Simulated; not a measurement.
**Question.** CaCl2 (rutile, P4_2/mnm) is relaxed with plane-wave PAW PBE. What lattice parameters of the conventional cell result?

**Answer.** a = 6.457 Å, c = 4.195 Å.

**Question.** Give the free coordinates with the occupied sites.

**Answer.** In one choice of origin and axes:

| atom | site | symmetry | x | y | z |
|---|---|---|---|---|---|
| Ca | 2a | m.mm | 0.0000 | 0.0000 | 0.0000 |
| Cl | 4f | m.2m | 0.3037 | 0.3037 | 0.0000 |

**Question.** Is it a metal or does it have a gap at this level?

**Answer.** A gap of 5.33 eV, direct.

The first step of the workflow began from a Materials Project structure, measured or hypothetical; the Crystallography Open Database copy checked does not list it. COD files the formula under space group No. 58, so this cell is another polymorph or a model. Whether it is the stable phase at ambient conditions was not checked. Symmetry was held in the PBE relaxation; its stability against distortions is not shown here.

Potentials: the later of the program's two PAW sets.
